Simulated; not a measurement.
**AcAu (CrB-type structure)**

Computed with an electronic-structure code (plane waves, PAW, 600 eV cutoff): PBE, scalar-relativistic, no spin polarisation, Γ-centred 8×8×8 mesh, 0.05 eV Gaussian smearing. The datasets are the program's generated set soft_2.

```
Ac Au
1.0
     2.09578   -5.94096    0.00000
     2.09578    5.94096    0.00000
     0.00000    0.00000    4.97544
Ac Au
2 2
Cartesian
  2.0958 -4.3392 1.2439
  2.0958 4.3392 3.7316
  2.0958 -1.0480 1.2439
  2.0958 1.0480 3.7316
```

The start was a prototype's sites filled with these elements, not a measured cell.

**Question.** Which orbitals carry the states at the Fermi level, and how many states are there?

**Answer.** Within 0.1 eV of it: Ac 6d 73 %, Ac 5f 11 % (shares among the projected shells; no valence p shell of Ac is among them). The density of states at the Fermi level is about 2.5 states/eV per cell, averaged over 0.3 eV.

Density of states (tetrahedra, averaged over 0.5 eV; states/eV per cell of 4 atoms; energy in eV from the Fermi level):

| E (eV) | DOS |
| --- | --- |
| -6.60 | 0.1 |
| -6.10 | 0.3 |
| -5.60 | 1.8 |
| -5.10 | 14.5 |
| -4.60 | 16.3 |
| -4.10 | 9.4 |
| -3.60 | 2.8 |
| -3.10 | 2.6 |
| -2.60 | 0.3 |
| -2.10 | 0.3 |
| -1.60 | 0.9 |
| -1.10 | 2.0 |
| -0.60 | 2.7 |
| -0.10 | 2.8 |
| 0.40 | 4.1 |
| 0.90 | 5.8 |
| 1.40 | 3.5 |
| 1.90 | 2.0 |
| 2.40 | 3.2 |
| 2.90 | 4.2 |
| 3.40 | 5.3 |
| 3.90 | 7.0 |
| 4.40 | 9.6 |
| 4.90 | 10.9 |
| 5.40 | 24.2 |
| 5.90 | 7.4 |

No spin–orbit coupling, a notable omission for heavy elements.

The PBE single point behind this (4 atoms in its input) took 4.4 min on 2 threads (processor not recorded). The program was a development build.
